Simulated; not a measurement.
A starting guess for CaC6:

```xyz
7
Lattice="4.2782 0.0000 0.0000 -2.1391 3.7050 0.0000 0.0000 0.0000 4.3958" Properties=species:S:1:pos:R:3 pbc="T T T"
C      0.7130     1.2350     0.0000
C      2.8521     0.0000     0.0000
C     -1.4261     2.4700     0.0000
C      1.4261     0.0000     0.0000
C      1.4261     2.4700     0.0000
C     -0.7130     1.2350     0.0000
Ca     0.0000     0.0000     2.1979
```

**Question.** What pressure and largest force component does r²SCAN+D4 in a plane-wave PAW code find here?

**Answer.** 8.2 GPa and 0.04 eV/Å.

**Question.** Cell and atoms are relaxed under the start's symmetry. What changes?

**Answer.** The volume grows by 4.2 % and the energy changes by -9 meV/atom; space group P6/mmm. Structure at the end of this first relaxation, on a 9×9×8 k-mesh:
```xyz
7
Lattice="4.3230 0.0000 0.0000 -2.1615 3.7438 0.0000 0.0000 0.0000 4.4869" Properties=species:S:1:pos:R:3 pbc="T T T"
C      0.7205     1.2480     0.0000
C      2.8819     0.0000     0.0000
C     -1.4410     2.4958     0.0000
C      1.4411     0.0000     0.0000
C      1.4410     2.4958     0.0000
C     -0.7205     1.2480     0.0000
Ca     0.0000     0.0000     2.2435
```

A hypothetical stacking of a real compound: graphite layers lie directly above one another, with Ca at the same site in every gallery. Real CaC6 is rhombohedral (R-3m), with Ca shifted sideways from one gallery to the next. Symmetry was held in the r²SCAN+D4 relaxation; whether a distortion lowers the energy is not shown.

Potentials: the later of the program's two PAW sets.
